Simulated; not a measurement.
Input for the program (plane-wave DFT, PAW):

```yaml
crystal:
  lattice:
    - [4.283600778, 0.0, 0.0]
    - [0.0, 4.283600778, 0.0]
    - [0.0, 0.0, 4.1604049584]
  atoms:
    - { symbol: Mg, position: [0.0, 0.0, 0.0] }
    - { symbol: Au, position: [0.5, 0.5, 0.0] }
    - { symbol: Au, position: [0.5, 0.0, 0.5] }
    - { symbol: Au, position: [0.0, 0.5, 0.5] }
basis:
  ecutwfc: 420
kpoints:
  mp_grid: { grid: [8, 8, 10] }
hamiltonian:
  xc: pbe
scf:
  occupations: { method: gaussian, width: 0.1 }
output:
  forces: true
  stress: true
  eigenvalues: true
```

It can be run as
```bash
dft run input.yaml --threads 1 --pin off --backend cpu --events-out ev --progress --plain --runs-dir out  # memory cap (--max-ram) not shown
```

The calculation used DFT PBE, scalar-relativistic, plane waves, PAW.

From the run's log, abridged (iterations and final results):

```
SCF iter   1: F=—  HF=-41373.250300 eV  |F-HF|=—  |Δ(HF+E_count)|=         —  Δρ=1.33e-3  dr2=5.99e-4  ethr=1.77e-3  ⟨swp⟩=6.6  Hψ=13155  notcnv=0  defer=38
SCF iter   2: F=—  HF=-41373.253121 eV  |F-HF|=—  |Δ(HF+E_count)|=   2.82e-3  Δρ=7.24e-4  dr2=1.52e-4  ethr=8.94e-7  ⟨swp⟩=2.9  Hψ=8493  notcnv=0  defer=45
SCF iter   3: F=—  HF=-41373.253280 eV  |F-HF|=—  |Δ(HF+E_count)|=   1.60e-4  Δρ=1.48e-4  dr2=1.11e-5  ethr=2.26e-7  ⟨swp⟩=2.0  Hψ=5284  notcnv=0  defer=45
SCF iter   4: F=—  HF=-41373.253265 eV  |F-HF|=—  |Δ(HF+E_count)|=   1.51e-5  Δρ=4.23e-5  dr2=1.81e-6  ethr=1.65e-8  ⟨swp⟩=2.0  Hψ=6192  notcnv=0  defer=45
SCF iter   5: F=—  HF=-41373.253265 eV  |F-HF|=—  |Δ(HF+E_count)|=   7.37e-8  Δρ=1.46e-5  dr2=3.23e-7  ethr=2.70e-9  ⟨swp⟩=1.8  Hψ=3699  notcnv=0  defer=45
SCF iter   6: F=-41373.253265 eV  HF=-41373.253265 eV  |F-HF|=9.92e-9  |Δ(HF+E_count)|=   9.46e-8  Δρ=5.76e-6  dr2=2.15e-8  ethr=1.49e-10  ⟨swp⟩=8.2  Hψ=15743  notcnv=0
SCF 1 converged in 6 iterations: F = -41373.253265 eV  dr2 = 2.15e-8
SCF converged after 6 iterations
Free energy (F): -41373.253265 eV
Harris-Foulkes:  -41373.253265 eV  (|F-HF|=9.92e-9)
Internal energy: -41373.246031 eV  (E = F + TS)
E sigma→0 (E₀):  -41373.249648 eV
Entropy (-TS):   -0.007234 eV (-1.808 meV/atom)
Fermi energy:    15.273314 eV
--- Per-component energies (eV) ---
  E_band       = -1186.567672
  E_kinetic    = 1885.396695
  E_local      = -7557.362595  (includes V_loc(G=0)·N_el)
  E_nonlocal   = 315.489430
  E_hartree    = 3071.778273
  E_xc         = -711.713341
  E_vxc        = -861.222360  (∫ρ·V_xc dr)
  E_paw        = -29411.770467  (= ΣΔE_a)
  E_vpaw       = -1112.440863  (= ΣTr[D̂ρ^β])
  E_aug_tail   = 0.004230  (compensation charges beyond the density's cutoff)
  E_ewald      = -8965.068257
  E_smearing   = -0.007234  (= −TS)
--- Forces (eV/Å), atoms counted from 1 ---
  atom   1  Mg     0.00000000     0.00000000     0.00000000
  atom   2  Au     0.00000000     0.00000000     0.00000000
  atom   3  Au     0.00000000     0.00000000     0.00000000
  atom   4  Au     0.00000000     0.00000000     0.00000000
--- Stress (GPa, compression-positive) ---
       -6.857676       0.000000       0.000000
        0.000000      -6.857676       0.000000
        0.000000       0.000000      -6.268262
  P = ⅓ Tr σ = -6.6612 GPa (-66.612 kbar)
--- Band table (eV; the first three rows and the last of 90) ---
  k-point 0: bands = ["-90.2131", "-90.2089", "-90.1957", "-60.8433", "-41.6926", "-41.6866", "-41.6866", "-41.6574", "-41.6458", "-41.6458", "-41.5832", "-41.5832", "-41.5771", "-27.5970", "-27.5970", "-27.5965", "6.5668", "8.9991", "9.5936", "9.5936", "9.6202", "9.6249", "9.7019", "11.5265", "11.5265", "11.6252", "12.3222", "12.4707", "12.9139", "13.1773", "13.3160", "13.3160", "15.8642", "15.8642", "16.3139", "18.5867", "19.0405", "21.1754", "23.8463", "23.8463", "24.1349"]
  k-point 1: bands = ["-90.2130", "-90.2089", "-90.1957", "-60.8433", "-41.6908", "-41.6854", "-41.6854", "-41.6575", "-41.6457", "-41.6457", "-41.5845", "-41.5845", "-41.5791", "-27.5970", "-27.5970", "-27.5965", "6.6710", "9.0569", "9.6363", "9.6363", "9.6446", "9.6993", "9.7049", "11.5002", "11.5002", "11.5920", "12.3253", "12.4090", "12.8585", "13.1002", "13.1002", "13.1775", "15.5222", "16.1528", "16.1528", "18.5992", "19.4911", "21.6006", "23.9226", "23.9226", "23.9947"]
  k-point 2: bands = ["-90.2129", "-90.2089", "-90.1959", "-60.8433", "-41.6858", "-41.6821", "-41.6821", "-41.6577", "-41.6456", "-41.6456", "-41.5879", "-41.5879", "-41.5846", "-27.5971", "-27.5971", "-27.5967", "6.9772", "9.2191", "9.7052", "9.7126", "9.7622", "9.7622", "9.9132", "11.4265", "11.4265", "11.5013", "12.2311", "12.3295", "12.6384", "12.6384", "12.6976", "13.1780", "14.1562", "16.8390", "16.8390", "18.6407", "19.7167", "22.9613", "22.9856", "23.3071", "23.3071"]
  k-point 89: bands = ["-90.2106", "-90.2106", "-90.1963", "-60.8433", "-41.6962", "-41.6962", "-41.6927", "-41.6866", "-41.6240", "-41.6123", "-41.6123", "-41.5790", "-41.5630", "-27.5973", "-27.5973", "-27.5969", "8.9826", "9.1552", "9.1552", "9.1608", "10.6218", "10.7653", "10.7653", "11.5976", "11.5976", "11.6035", "11.8404", "11.9660", "12.9601", "12.9601", "13.0405", "14.1372", "14.1585", "14.1585", "14.5776", "16.4127", "16.4127", "16.5743", "18.8615", "29.0835", "29.0835"]
```

The calculation finished and met its thresholds.

Spin–orbit coupling is left out, which can shift energies with elements as heavy as these.

Time and hardware: the PBE single point behind this (4 atoms in its input) took 9.7 s on one thread (processor not recorded). The program was a development build.
